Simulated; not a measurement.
LaN:
```yaml
crystal:
  lattice:
    - [0.00000, 2.65254, 2.65254]
    - [2.65254, 0.00000, 2.65254]
    - [2.65254, 2.65254, 0.00000]
  atoms:
    - { symbol: La, position: [0.00000, 0.00000, 0.00000] }
    - { symbol: N, position: [0.50000, 0.50000, 0.50000] }
```

Relaxed with r²SCAN.

Give the Bader charges and basin volumes of the independent atoms, DFT-r²SCAN with PAW potentials.



```tsv
atom	Bader charge (e)	Bader volume (Å³)
La1	+1.81	20.0
N2	-1.81	17.3
```

Space group Fm-3m (rock salt). The start of the workflow was typed in or built on a structure type; the Crystallography Open Database files this formula in space group No. 225, but the cells were not matched. Its standing as an ambient phase is unchecked. Symmetry was held in the r²SCAN relaxation; its stability against distortions is not shown here. Scalar-relativistic: spin–orbit coupling is off unless named, which matters more the heavier the elements.

Potentials: the earlier of the program's two PAW sets. The files were generated under PBE; for other functionals the program regenerates the frozen cores, and for LDA and PBEsol the local potential too.
